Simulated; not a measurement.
A geometry of Sb away from equilibrium: the start of the relaxation of a generated cell, Sb placed in the AFLOW prototype A_hP6_194_h (as in C). All values below come from r2SCAN (plane waves to 500 eV, PAW, scalar-relativistic). Γ-centred k-mesh 5×5×8 on the run's cell (coarser than for final values), Fermi–Dirac smearing 0.05 eV.

```xyz
6
Lattice="7.1996 0.0000 0.0000 -3.5998 6.2351 0.0000 0.0000 0.0000 4.0958" Properties=species:S:1:pos:R:3:forces:R:3 pbc="T T T" free_energy=-38977.696 pressure_GPa=52.0
Sb     0.0000     5.5865     1.0240    0.0000    2.4418    0.0000
Sb     2.3616     2.7932     3.0719   -2.1147    1.2209    0.0000
Sb    -1.2382     3.4418     1.0240   -2.1147   -1.2209    0.0000
Sb     3.5998     0.6486     3.0719    0.0000   -2.4418    0.0000
Sb     1.2382     3.4418     1.0240    2.1147   -1.2209    0.0000
Sb     4.8380     2.7932     3.0719    2.1147    1.2209    0.0000
```

Positions in Å, forces in eV/Å, free energy of the cell in eV (comparable only within this code, potentials and settings). Largest force: 2.44 eV/Å, on Sb1, Sb2, Sb3, Sb4, Sb5, Sb6 (atoms numbered as listed); the geometry lies 2.77 eV/atom above the end of its relaxation.

No spin polarisation in the result.

The run could not lose the symmetry of its start, so the end can be a saddle point.

The end of the path is a generated cell of Sb: the first start was made by placing the elements on the sites of a structure type, and the end was not matched to a known phase here, so it may be hypothetical. Known forms of Sb include space group No. 166.
